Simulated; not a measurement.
Ta (bcc (W type)) was relaxed and computed twice (plane waves, PAW), once with PBEsol and once with r²SCAN.

```tsv
	run 1	run 2
cell	a = b = c = 3.281 Å, α = β = γ = 90.00°	a = b = c = 3.305 Å, α = β = γ = 90.00°
B₀ by P(V) fit (GPa)	210	202
K_Hill (GPa)	207	202
G_Hill (GPa)	67.9	65.6
Θ_D (K)	257	253
```

Problem. Which run used which functional?

Solution. Run 1 is PBEsol, run 2 is r²SCAN.

All cells were relaxed under the symmetry of their starts (and spin orders); stability against distortions was not tested throughout. Rows with no word on spin ran without spin polarisation. Spin–orbit coupling is left out wherever it is not named.

Potentials: the earlier of the program's two PAW sets. The files were generated under PBE; for other functionals the program regenerates the frozen cores, and for LDA and PBEsol the local potential too.

The program is a plane-wave DFT code.
